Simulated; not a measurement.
NbB2:
```cif
data_B2Nb
_chemical_formula_sum 'Nb1 B2'
_space_group_name_H-M_alt 'P 1'
_space_group_IT_number 1
_cell_length_a 3.09371
_cell_length_b 3.09371
_cell_length_c 3.29323
_cell_angle_alpha 90.000
_cell_angle_beta 90.000
_cell_angle_gamma 120.000
loop_
_space_group_symop_operation_xyz
  'x, y, z'
loop_
_atom_site_label
_atom_site_type_symbol
_atom_site_fract_x
_atom_site_fract_y
_atom_site_fract_z
_atom_site_occupancy
Nb1 Nb 0.00000 0.00000 0.00000 1
B1 B 0.33333 0.66667 0.50000 1
B2 B 0.66667 0.33333 0.50000 1
```

Relaxed with PBEsol.

**Question.** Decompose the optical modes at the zone centre into irreducible representations, and say which are infrared and Raman allowed.

**Answer.** Point group 6/mmm: Γ_opt = A2u + B1g + E1u + E2g. Infrared: A2u, E1u. Raman: E2g.

**Question.** Assign frequencies (DFPT, plane-wave PAW PBEsol).

**Answer.** E1u 427, A2u 487, B1g 552, E2g 807 cm⁻¹.

Subscripts of B labels follow the axes of the standard setting.

Space group P6/mmm. The first step of the workflow began from a Materials Project structure, measured or hypothetical; the Crystallography Open Database files this formula in space group No. 191, but the cells were not matched. Whether it is the stable phase at ambient conditions was not checked. The PBEsol relaxation kept the symmetry of its start; of distortions, only those at the zone centre were tested. No spin polarisation was allowed. As this level gives no gap, phonon frequencies hold no LO–TO term and depend on the k-mesh and smearing (Fermi–Dirac, 0.1 eV here).

Potentials: the later of the program's two PAW sets.
